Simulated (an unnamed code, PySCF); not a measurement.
Name substances whose values fall in all of these windows: mean static polarisability 23 to 32 bohr³ (PBE0/def2-TZVPD, PySCF); atomisation energy 520 to 710 kcal/mol (CCSD(T)/CBS(cc-pVQZ,cc-pV5Z) + [CCSDT(Q) - CCSD(T)]/cc-pVDZ + core + X2C, the unnamed code); dipole moment 0.77 to 1.2 D (PBE/def2-TZVPD, PySCF).

This is not unique; one that fits is 

```
substance                mean static polarisability  atomisation energy  dipole moment                                                                                           conditions
-----------------------  --------------------------  ------------------  -------------  ---------------------------------------------------------------------------------------------------
C2H2F2 (SMILES C=C(F)F)                  28.5 bohr³      586.7 kcal/mol         1.02 D  gas phase, geometry PBE0-D3(BJ)/def2-SVP; electronic, to ground-state atoms. No spin-orbit coupling
```

Stability and synthesis are not judged here.
